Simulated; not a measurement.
Relaxed-ion elastic tensor of MgS (zinc blende, F-43m) in GPa (Voigt order), PBE (plane waves, PAW); density 2.02 g/cm³, 23.12 Å³ per atom.

```
69.6  48.0  48.0   0.0   0.0   0.0
48.0  69.6  48.0   0.0   0.0   0.0
48.0  48.0  69.6   0.0   0.0   0.0
 0.0   0.0   0.0  29.6   0.0   0.0
 0.0   0.0   0.0   0.0  29.6   0.0
 0.0   0.0   0.0   0.0   0.0  29.6
```

Problem. Is the crystal mechanically stable?

Solution. Yes: the smallest eigenvalue of C is 21.6 GPa.

Problem. Work out the Voigt, Reuss and Hill averages.

Solution. K_V = 55.2, K_R = 55.2, K_H = 55.2; G_V = 22.1, G_R = 17.5, G_H = 19.8 GPa.

Problem. Give Young's modulus, Poisson's ratio, Pugh's ratio and the universal anisotropy index.

Solution. E = 9KG/(3K + G) = 53.0 GPa; ν = 0.34; K/G = 2.79 (ductile by the Pugh limit of 1.75); A_U = 5G_V/G_R + K_V/K_R − 6 = 1.33.

Problem. Estimate the sound speeds and the Debye temperature.

Solution. v_l = √((K + 4G/3)/ρ) = 6350 m/s, v_t = √(G/ρ) = 3130 m/s, mean 3510 m/s; Θ = (h/k)(3n/4πV)^(1/3) v_m = 367 K.

Problem. Give the Zener ratio and Young's modulus along [100], [110] and [111].

Solution. A = 2C44/(C11 − C12) = 2.74; 1/E = S11 − 2(S11 − S12 − S44/2)Γ with Γ = 0, 1/4, 1/3 gives 30.5, 55.1, 75.4 GPa.

Problem. Solve the Christoffel equation for the three sound speeds along [100], [110], [111].

Solution. Eigenvalues of C_ijkl n_j n_l equal ρv² (piezoelectric stiffening left out). In km/s, slowest first: [100] 3.83, 3.83, 5.87; [110] 2.31, 3.83, 6.61; [111] 2.91, 2.91, 6.84.

The cell is a constructed one: a structure type filled with these elements; the Crystallography Open Database copy checked does not list it. COD files the formula under space group No. 225, so this cell is another polymorph or a model. Whether it is the stable phase at ambient conditions was not checked. The cell was relaxed with PBE under the symmetry of its start; phonons on a q-mesh show no instability.

Potentials: the later of the program's two PAW sets.
